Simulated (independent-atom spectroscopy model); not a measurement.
X-ray fluorescence of VCrGeC

Material: VCrGeC, density 6.723 g/cm³ (from a DFT-relaxed cell). Calculated with the Sherman equation for a thick sample under monochromatic light: primary fluorescence only, ideal detector. Only a fixed set of main lines is modelled (Kα, Kβ; from Sc Lℓ, Lη, Lα, Lβ1-4,6,15, Lγ1-3; from Gd Mα and Mβ, which are rough), and Siegbahn partners within 80 eV are merged at their weighted mean. Lines under 1 keV or 0.3 % are left out.

Input settings:

```yaml
task: "xrf"
elements: ["V", "Cr", "Ge", "C"]
counts: [1, 1, 1, 1]
density: 6.723   # g/cm^3
photon_energy: 17.479   # keV
incidence_angle: 60   # deg
take_off_angle: 40   # deg
```

Conditions: 17.479 keV photons, incidence 60°, take-off 40° from the surface.

| energy (keV) | assignment | relative intensity | depth (μm) |
| --- | --- | --- | --- |
| 4.950 | V Kα1,2 | 9.2 | 5.2 |
| 5.412 | Cr Kα1,2 | 14.9 | 6.3 |
| 5.427 | V Kβ1,3 | 1.5 | 6.4 |
| 5.947 | Cr Kβ1,3 | 1.2 | 4.0 |
| 9.876 | Ge Kα1,2 | 100.0 | 8.1 |
| 10.980 | Ge Kβ1,3 | 17.6 | 10 |
| 11.101 | Ge Kβ2 | 0.39 | 10 |

The depth is the 1/e sampling depth of each line in this geometry.

No peak is listed for C: its lines are not excited, lie outside the range or fall under the cut.
